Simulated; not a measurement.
Starting cell, hypothetical NbP (CsCl type):

```
NbP
1.0
    6.15833     0.00000     0.00000
    0.00000     3.07917     0.00000
    0.00000     0.00000     3.07917
Nb P
2 2
Direct
  0.00000   0.00000   0.00000
  0.50000   0.00000   0.00000
  0.25000   0.50000   0.50000
  0.75000   0.50000   0.50000
```

A phonon eigenvector at X = (0.5, 0.0, 0.0) is frozen into this cell: atom i moves by Q times the vector below, so Q is the largest atomic displacement, in Å. The cell is held. It is one choice among 2 degenerate patterns. (q is in reciprocal vectors of the primitive cell; the cell shown is doubled to hold the pattern.)

| atom | x | y | z |
|---|---|---|---|
| P3 | 0.000 | 0.000 | -1.000 |
| P4 | 0.000 | 0.000 | 1.000 |

Atoms not listed stay in place.

Computed with PBEsol (plane waves to 420 eV, PAW, scalar-relativistic). k mesh 8×15×15 (Γ-centred), Fermi-Dirac smearing 0.05 eV. With partly filled bands, energies and forces of such displacements shift with the k mesh and the smearing. NbP is run without spin polarisation. NbP was placed on the CsCl prototype; in this space group it isn't among the measured cells at hand, so it is a hypothetical phase, unless it forms under other conditions. NbP was relaxed with its symmetry unable to fall.

At one point of the scan the forces (eV/Å) are:

```csv
atom,Fx,Fy,Fz
Nb1,0.000,0.000,0.000
Nb2,0.000,0.000,0.000
P3,0.000,0.000,0.225
P4,0.000,0.000,-0.225
```

### Question
Which point is it?
A. Q = 0.017 Å
B. Q = 0.033 Å
C. Q = 0.083 Å
D. Q = 0.067 Å

### Answer
B, Q = 0.033 Å

(For displaced atoms, the force is minus the slope of the energy, and its curvature is a force constant, which sets phonon frequencies.)
